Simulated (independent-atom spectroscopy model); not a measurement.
## X-ray reflectivity of Ta / SiC

Calculated: specular X-ray reflectivity by Parratt recursion with Névot-Croce roughness and Henke factors; no beam divergence or background; θ is the grazing angle of incidence, not 2θ. Photon energy 8047.8 eV; layers from the top.

```csv
layer,density (g/cm³),thickness (nm),roughness of its top (nm)
Ta,15.2,1.88,0.63
SiC,3.21,substrate,0.27
```

(θ (°), log₁₀ R): (0.100, -0.02), (0.150, -0.03), (0.200, -0.05), (0.250, -0.08), (0.300, -0.51), (0.350, -0.73), (0.400, -0.89), (0.450, -1.03), (0.500, -1.15), (0.550, -1.26), (0.600, -1.37), (0.650, -1.47), (0.700, -1.57), (0.750, -1.67), (0.800, -1.76), (0.850, -1.85), (0.900, -1.94), (0.950, -2.04), (1.000, -2.13), (1.050, -2.22), (1.100, -2.31), (1.150, -2.41), (1.200, -2.50), (1.250, -2.60), (1.300, -2.70), (1.350, -2.80), (1.400, -2.90), (1.450, -3.01), (1.500, -3.11), (1.550, -3.22), (1.600, -3.33), (1.650, -3.45), (1.700, -3.56), (1.750, -3.68), (1.800, -3.79), (1.850, -3.91), (1.900, -4.03), (1.950, -4.15), (2.000, -4.26), (2.050, -4.36), (2.100, -4.46), (2.150, -4.55), (2.200, -4.62), (2.250, -4.68), (2.300, -4.74), (2.350, -4.78), (2.400, -4.82), (2.450, -4.85), (2.500, -4.88), (2.550, -4.91), (2.600, -4.93), (2.650, -4.96), (2.700, -4.99), (2.750, -5.02), (2.800, -5.05), (2.850, -5.09), (2.900, -5.12), (2.950, -5.16), (3.000, -5.20), (3.050, -5.24)

The reflectivity stays below one half from 0.3° on. Away from its ends the grid shows no minima deeper than 0.02 in log₁₀ R, and log₁₀ R is -5.2 at 3.05°.
